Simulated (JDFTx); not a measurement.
System: AlRh(100) (Pm-3m bulk; lattice of mp-364, not re-optimised at this level), 1x1 cell of 5 atoms in 5 planes (Al outermost, slab composition Al3Rh2), area 8.86 Å² a face, 6.0 Å between the outermost planes in a cell 22.0 Å high; k mesh 8×8×1, Fermi width 0.01 Ha, no spin polarisation. Whether this polymorph is the ambient one wasn't checked.

Profiles through the double layer of this slab, charged, in SCCS (g09 parameters), water, 0.5 M NaCl; PBE, GBRV ultrasoft potentials, plane waves to 20/100 Ha, a modified build of JDFTx. z is the height above the outermost atoms, φ the plane-averaged electrostatic potential energy of an electron (zero in the bulk liquid), ρ_b the bound charge of solvent and ions, s the cavity shape function (0 in the solid, 1 in the liquid).

| z (Å) | n (e/Å³) | s | φ (eV) | ρ_b (10⁻³ e/Å³) |
|---|---|---|---|---|
| 0.92 | 0.0900 | 0.00 | -2.577 | 0.00 |
| 1.38 | 0.0437 | 0.00 | -1.308 | 0.00 |
| 1.84 | 0.0178 | 0.00 | -0.317 | 0.01 |
| 2.29 | 0.0068 | 0.00 | -0.017 | 0.39 |
| 2.75 | 0.0026 | 0.12 | 0.018 | 1.75 |
| 3.21 | 0.0010 | 0.92 | 0.016 | 1.07 |
| 3.67 | 0.0004 | 1.00 | 0.015 | 0.41 |
| 4.13 | 0.0001 | 1.00 | 0.014 | 0.16 |
| 4.59 | 0.0001 | 1.00 | 0.012 | 0.06 |
| 5.04 | 0.0000 | 1.00 | 0.011 | 0.03 |
| 5.50 | 0.0000 | 1.00 | 0.010 | 0.01 |
| 5.96 | 0.0000 | 1.00 | 0.009 | 0.01 |
| 6.42 | 0.0000 | 1.00 | 0.008 | 0.00 |
| 6.88 | 0.0000 | 1.00 | 0.007 | 0.00 |
| 7.34 | 0.0000 | 1.00 | 0.007 | 0.00 |
| 7.79 | 0.0000 | 1.00 | 0.006 | 0.00 |

Is the electrode positively or negatively charged, and roughly by how much?

Negatively: σ = -2.9 μC/cm² per face. The liquid's bound charge is of the opposite sign overall, and far from the surface φ decays with the screening length (4.3 Å).
